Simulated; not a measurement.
**How far is this SrPd₂ from the hull?**

These are results of DFT PBE, scalar-relativistic, plane waves, PAW, not measurements. All cells share a 420 eV cutoff and Γ-centred k meshes spaced at most about 0.3 Å⁻¹ (about 0.25 or finer for metals, 2π included). No spin polarisation.

The zero of energy is the elements' standard structures at the same level; no fitted shifts are applied.

All energies are static (0 K, no zero-point motion).

The competitors are the elements and 4 reference phases of this chemical system (from databases or known types: Sr2Pd, SrPd, SrPd2, SrPd5), relaxed at the same level; other known phases may be missing.

The candidate was reached from: random cell.

```cif
data_structure
_symmetry_space_group_name_H-M 'P 1'
_symmetry_Int_Tables_number 1
_cell_length_a 4.4581
_cell_length_b 4.4581
_cell_length_c 4.2223
_cell_angle_alpha 90.000
_cell_angle_beta 90.000
_cell_angle_gamma 120.000
_cell_volume 72.67
loop_
_atom_site_label
_atom_site_type_symbol
_atom_site_fract_x
_atom_site_fract_y
_atom_site_fract_z
_atom_site_occupancy
Sr1 Sr 0.00000 0.00000 0.50000 1
Pd1 Pd 0.33333 0.66667 0.00000 1
Pd2 Pd 0.66667 0.33333 0.00000 1
```

Task: Is it stable, and against what?

Result: Not the lowest form: another structure of the same formula lies lower. Its formation energy is -0.492 eV/atom. The lowest competing phase at this composition is this:

| phase | space group | source | share of atoms | ΔE_f (eV/atom) |
| --- | --- | --- | --- | --- |
| SrPd2 | Fd-3m (No. 227) | Materials Project | 1.0000 | -0.636 |

The candidate lies 144 meV/atom above this phase. The candidate matches no cell in the subsets of the Crystallography Open Database and the Materials Project at hand. It is metastable at best. Whether it is a true minimum wasn't tested by phonons. It has the AlB2 type.
